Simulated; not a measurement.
Be:
```xyz
1
Lattice="-1.2306 1.2306 1.2306 1.2306 -1.2306 1.2306 1.2306 1.2306 -1.2306" Properties=species:S:1:pos:R:3 pbc="T T T"
Be     0.0000     0.0000     0.0000
```

Relaxed with LDA. Special points in fractions of this cell's reciprocal vectors: Γ (0.000, 0.000, 0.000); H (0.500, -0.500, 0.500); N (0.000, 0.000, 0.500); P (0.250, 0.250, 0.250).

**Question.** List the energies of the two lowest valence bands at Γ, H and N for LDA in a plane-wave PAW code.

**Answer.** In eV from the Fermi level; the two bands meet at H.

```json
[
 {"k": "Γ", "band 1": "-12.43", "band 2": "19.83"},
 {"k": "H", "band 1": "4.01", "band 2": "4.01"},
 {"k": "N", "band 1": "-5.46", "band 2": "0.64"}
]
```

Space group Im-3m (bcc (W type)). The first step of the workflow began from a Materials Project structure, measured or hypothetical; the Crystallography Open Database copy checked does not list it. It is not the phase usual at ambient conditions (space group No. 194). The LDA relaxation kept the symmetry of its start; whether a distortion lowers the energy is not shown.

Potentials: the earlier of the program's two PAW sets. The files were generated under PBE; for other functionals the program regenerates the frozen cores, and for LDA and PBEsol the local potential too.
